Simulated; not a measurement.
Sb:
```
Sb
1.0
    2.16099     1.24765     3.68793
   -2.16099     1.24765     3.68793
    0.00000    -2.49530     3.68793
Sb
2
Direct
  0.26432   0.26432   0.26432
  0.73568   0.73568   0.73568
```

Relaxed with PBEsol. Special points in fractions of this cell's reciprocal vectors: Γ (0.000, 0.000, 0.000); T (0.500, 0.500, 0.500); H2 (0.757, 0.243, 0.500); H0 (0.500, -0.243, 0.243); L (0.500, 0.000, 0.000); S0 (0.371, -0.371, 0.000); S2 (0.629, 0.000, 0.371); F (0.500, 0.000, 0.500).

**Question.** List the band energies nearest the Fermi level at these points for the unnamed program at the PBEsol with spin–orbit coupling level (PAW).

**Answer.** In eV from the Fermi level; about four levels below and three above (degenerate sets whole), none deeper than 8.9 eV; points with the same levels are listed once.

```
k                     below                above
--  -----------------------  -------------------
Γ   -1.61 -1.61 -1.50 -1.50  2.08 2.08 2.84 2.84
T   -0.56 -0.56 -0.06 -0.06  0.23 0.23 1.01 1.01
H2  -4.89 -4.89 -0.54 -0.54  0.64 0.64 4.64 4.64
L   -0.27 -0.27 -0.15 -0.15  0.31 0.31 0.41 0.41
S0  -3.24 -3.24 -2.78 -2.78  2.80 2.80 3.51 3.51
F   -3.91 -3.91 -3.48 -3.48  1.62 1.62 4.87 4.87
```

Space group R-3m (A7 (α-As type)). Symmetry was held in the PBEsol relaxation; of distortions, only those at the zone centre were tested. The Fermi level of a semimetal is unsure by some 0.05 eV on such meshes.

Potentials: the earlier of the program's two PAW sets. The files were generated under PBE; for other functionals the program regenerates the frozen cores, and for LDA and PBEsol the local potential too.
